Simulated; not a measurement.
W3N:
```
CELL_PARAMETERS angstrom
      0.00000     3.05123     3.05123
      3.05123     0.00000     3.05123
      3.05123     3.05123     0.00000
ATOMIC_POSITIONS crystal
  N  0.00000 0.00000 0.00000
  W  0.50000 0.50000 0.50000
  W  0.25000 0.25000 0.25000
  W  0.75000 0.75000 0.75000
```

Relaxed with r²SCAN. Special points in fractions of this cell's reciprocal vectors: Γ (0.000, 0.000, 0.000); X (0.500, 0.000, 0.500); U (0.625, 0.250, 0.625); K (0.375, 0.375, 0.750); L (0.500, 0.500, 0.500); W (0.500, 0.250, 0.750).

Task: List the band energies nearest the Fermi level at these points for DFT-r²SCAN with PAW potentials.

Result: In eV from the Fermi level; about four levels below and three above (degenerate sets whole), none deeper than 8.9 eV; points with the same levels are listed once.

```
k                          below           above
-  -----------------------------  --------------
Γ  -4.93 -4.93 -2.15 -2.15 -2.15  1.27 1.27 1.27
X  -2.97 -2.97 -2.81 -1.04 -0.21  0.35 0.35 1.01
U        -1.75 -1.43 -0.37 -0.06  0.49 0.79 1.97
L        -1.29 -0.20 -0.20 -0.16  0.43 0.43 0.64
W        -2.76 -1.91 -1.20 -1.20  0.62 0.62 1.09
```

Space group Fm-3m. A made-up cell: these elements were put on the sites of a structure type; neither database checked (COD, Materials Project) lists it. Whether it is the stable phase at ambient conditions was not checked. The r²SCAN relaxation kept the symmetry of its start. At this level the phase is mechanically unstable. No spin polarisation was allowed. With an odd number of electrons in the cell and no spin polarisation, the count alone makes it a metal. Scalar-relativistic: spin–orbit coupling is off unless named, which matters more the heavier the elements.

Potentials: the earlier of the program's two PAW sets. The files were generated under PBE; for other functionals the program regenerates the frozen cores, and for LDA and PBEsol the local potential too.
